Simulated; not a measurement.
hypothetical BeTe (rock salt)

```
BeTe
1.0
    0.00000     2.65092     2.65092
    2.65092     0.00000     2.65092
    2.65092     2.65092     0.00000
Te Be
1 1
Cartesian
  0.00000   0.00000   0.00000
  2.65092   2.65092   2.65092
```

The slice is a {100} plane (indices of the conventional cell) through the point (0.000, 0.000, 0.000) (fractional), spanned by u = [100] and v = [0 1 -1] in vectors of this cell: u (3.75 Å) and v (3.75 Å, at 90° to u). It covers one period; positions are fractions (u, v).

The numbers are results of PBEsol (plane waves to 420 eV, PAW, scalar-relativistic), not measurements. k mesh 15×15×15. These are valence fields of a PAW run, semicore shells included where kept as valence: close to a nucleus they are smooth pseudo fields. BeTe was placed on the rocksalt prototype; in this space group it isn't among the measured cells at hand, so it is a hypothetical phase, unless it forms under other conditions; the measured ambient cells at hand have space group No. 216. BeTe was relaxed with its symmetry unable to fall. Spin-orbit coupling is left out, though Te is heavy.

### Question
What is the ELF at the midpoint of the shortest Te–Be line in this plane (2.65 Å)?

### Answer
0.75.

### Question
What is the valence density on the shortest Te–Be line in this plane (2.65 Å), at its midpoint?

### Answer
0.34 e/Å³.

### Question
Sketch the electron localisation function (ELF) on this plane as a map.

### Answer
```
|xxx.=*##=. .=##*=.xx|
|xx -+*##=:.:=##*+- x|
| .-+*#%%+-:-+%%#*+-.|
|==+*#@@%*=-=*%@@#*+=|
|+**#@@@%*===*%@@@#**|
|*##%@@@%*=-=*%@@@%##|
|###%%%%#=   =#%%%%##|
|===+***= xxx =***+==|
|..:-=== xxxxx ===-:.|
|  .:-=- xxxxx -=-:. |
|..:-=== xxxxx ===-:.|
|===+***= xxx =***+==|
|###%%%%#=   =#%%%%##|
|*##%@@@%*=-=*%@@@%##|
|+**#@@@%*===*%@@@#**|
|==+*#@@%*=-=*%@@#*+=|
| .-+*#%%+-:-+%%#*+-.|
|xx -+*##=:.:=##*+- x|
|xxx.=*##=. .=##*=.xx|
|xxx =+*#=. .=#*+= xx|
```
Scale: ten equal steps from 0.13 (start of ' ') to 0.75 (end of '@'), in the order ' .:-=+*#%@'. Values: electron localisation function (ELF). The map has 20 points along u (one character each, u = 0 at the left) and 20 along v (v = 0 in the bottom row). Points within 0.5 Å of a nucleus are blanked (x), as the pseudised field means little there.
